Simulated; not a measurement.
CuCl:
```yaml
crystal:
  lattice:
    - [0.00000, 2.67871, 2.67871]
    - [2.67871, 0.00000, 2.67871]
    - [2.67871, 2.67871, 0.00000]
  atoms:
    - { symbol: Cu, position: [0.00000, 0.00000, 0.00000] }
    - { symbol: Cl, position: [0.75000, 0.75000, 0.75000] }
```

This is the r²SCAN-relaxed structure. x, y and z are the axes in which the lattice vectors are written.

All from the unnamed program at the r²SCAN level (PAW), unless another level is named. Estimate the zero-point energy.

25.7 meV/atom.

Give the highest zone-centre frequency (without LO–TO term).

155 cm⁻¹.

Predict the piezoelectric stress constants (proper, relaxed ions, C/m²).

e14 = e25 = e36 = -0.45.

Next, the vibrational entropy at 300 K?

42.8 J/(K·mol of atoms).

What about the Hill bulk and shear moduli?

56.8 and 9.2 GPa.

Space group F-43m (zinc blende). The cell was relaxed with r²SCAN under the symmetry of its start; phonons on a q-mesh show no instability. No spin polarisation was allowed.

Potentials: the earlier of the program's two PAW sets.
